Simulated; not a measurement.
Geometry optimisation: input, command and trajectory.

```yaml
crystal:
  lattice:
    - [4.595719, -1.618462, 0.0]
    - [4.595719, 1.618462, 0.0]
    - [-4.008272, 0.0, 6.69741]
  atoms:
    - { symbol: Re, position: [0.160549, 0.160549, 0.21078] }
    - { symbol: Re, position: [0.839451, 0.839451, 0.78922] }
    - { symbol: Ge, position: [0.396658, 0.396658, 0.104128] }
    - { symbol: Ge, position: [0.603342, 0.603342, 0.895872] }
    - { symbol: As, position: [0.858895, 0.858895, 0.472467] }
    - { symbol: As, position: [0.141105, 0.141105, 0.527533] }
basis:
  ecutwfc: 420
kpoints:
  mp_grid: { grid: [12, 12, 6] }
hamiltonian:
  xc: pbe
scf:
  occupations: { method: gaussian, width: 0.1 }
output:
  forces: true
  stress: true
  eigenvalues: true
relax:
  adjacent_minimum: "off"
  f_tol: 0.005
  max_steps: 80
  cell: { stress_tol: 0.05 }
```

```bash
dft run input.yaml --threads 1 --pin off --max-ram 2560MiB --backend cpu --events-out ev --progress --plain --runs-dir out
```

All numbers below come from DFT PBE, scalar-relativistic, plane waves, PAW.

Of 6 frames 5 are shown, positions in Å and forces in eV/Å; the SCF threshold varies from step to step. Steps run on the plane waves of an earlier cell, with a Pulay correction in the pressure. The basis is chosen afresh for the last frame, the zero of the energies, and at times for earlier ones too; energy and pressure step there, also at an unchanged geometry. The mark taken_back stands on steps that the optimiser undid.

```xyz
6
Lattice="4.5957 -1.6185 0.0000 4.5957 1.6185 0.0000 -4.0083 0.0000 6.6974" Properties=species:S:1:pos:R:3:forces:R:3 pbc="T T T" step=1 free_energy_over_end_meV_per_atom=0.76 pressure_GPa=-1.17
Re    0.6308    0.0000    1.4117   -0.0223    0.0000   -0.0501
Re    4.5524    0.0000    5.2857    0.0223    0.0000    0.0501
Ge    3.2285    0.0000    0.6974    0.0561    0.0000   -0.0735
Ge    1.9547    0.0000    6.0000   -0.0561    0.0000    0.0735
As    6.0007    0.0000    3.1643   -0.0339    0.0000   -0.0143
As   -0.8175    0.0000    3.5331    0.0339    0.0000    0.0143
6
Lattice="4.5663 -1.6237 0.0086 4.5663 1.6237 0.0086 -3.9701 0.0000 6.6283" Properties=species:S:1:pos:R:3:forces:R:3 pbc="T T T" step=2 free_energy_over_end_meV_per_atom=0.83 pressure_GPa=1.25 taken_back
Re    0.6262    0.0000    1.3867    0.0344    0.0000    0.1196
Re    4.5362    0.0000    5.2587   -0.0344    0.0000   -0.1196
Ge    3.2143    0.0000    0.6883   -0.0930    0.0000    0.0196
Ge    1.9481    0.0000    5.9571    0.0930    0.0000   -0.0196
As    5.9649    0.0000    3.1377    0.0676    0.0000    0.0417
As   -0.8025    0.0000    3.5078   -0.0676    0.0000   -0.0417
6
Lattice="4.5791 -1.6201 0.0066 4.5791 1.6201 0.0066 -3.9842 0.0000 6.6703" Properties=species:S:1:pos:R:3:forces:R:3 pbc="T T T" step=3 free_energy_over_end_meV_per_atom=-0.02 pressure_GPa=-0.03
Re    0.6288    0.0000    1.4042    0.0048    0.0000   -0.0190
Re    4.5452    0.0000    5.2792   -0.0048    0.0000    0.0190
Ge    3.2203    0.0000    0.6914   -0.0100    0.0000   -0.0028
Ge    1.9538    0.0000    5.9920    0.0100    0.0000    0.0028
As    5.9825    0.0000    3.1588    0.0134    0.0000    0.0098
As   -0.8085    0.0000    3.5246   -0.0134    0.0000   -0.0098
6
Lattice="4.5819 -1.6201 0.0052 4.5819 1.6201 0.0052 -3.9886 0.0000 6.6613" Properties=species:S:1:pos:R:3:forces:R:3 pbc="T T T" step=4 free_energy_over_end_meV_per_atom=-0.03 pressure_GPa=0.07
Re    0.6286    0.0000    1.4002    0.0088    0.0000    0.0165
Re    4.5466    0.0000    5.2717   -0.0088    0.0000   -0.0165
Ge    3.2206    0.0000    0.6907    0.0038    0.0000   -0.0124
Ge    1.9546    0.0000    5.9811   -0.0038    0.0000    0.0124
As    5.9858    0.0000    3.1531   -0.0027    0.0000    0.0030
As   -0.8106    0.0000    3.5187    0.0027    0.0000   -0.0030
6
Lattice="4.5811 -1.6207 0.0053 4.5811 1.6207 0.0053 -3.9878 0.0000 6.6642" Properties=species:S:1:pos:R:3:forces:R:3 pbc="T T T" step=6 free_energy_over_end_meV_per_atom=0.00 pressure_GPa=-0.01
Re    0.6295    0.0000    1.4017   -0.0003    0.0000    0.0007
Re    4.5448    0.0000    5.2731    0.0003    0.0000   -0.0007
Ge    3.2208    0.0000    0.6888    0.0004    0.0000    0.0018
Ge    1.9535    0.0000    5.9860   -0.0004    0.0000   -0.0018
As    5.9847    0.0000    3.1552    0.0009    0.0000   -0.0019
As   -0.8104    0.0000    3.5196   -0.0009    0.0000    0.0019
```

Time: 6.8 min on 1 thread of Intel(R) Xeon(R) Platinum 8259CL CPU @ 2.50GHz (Skylake/Cascade Lake) (shared host), peak memory 1.1 GiB.

Spin–orbit coupling is left out, which can shift energies with elements as heavy as these.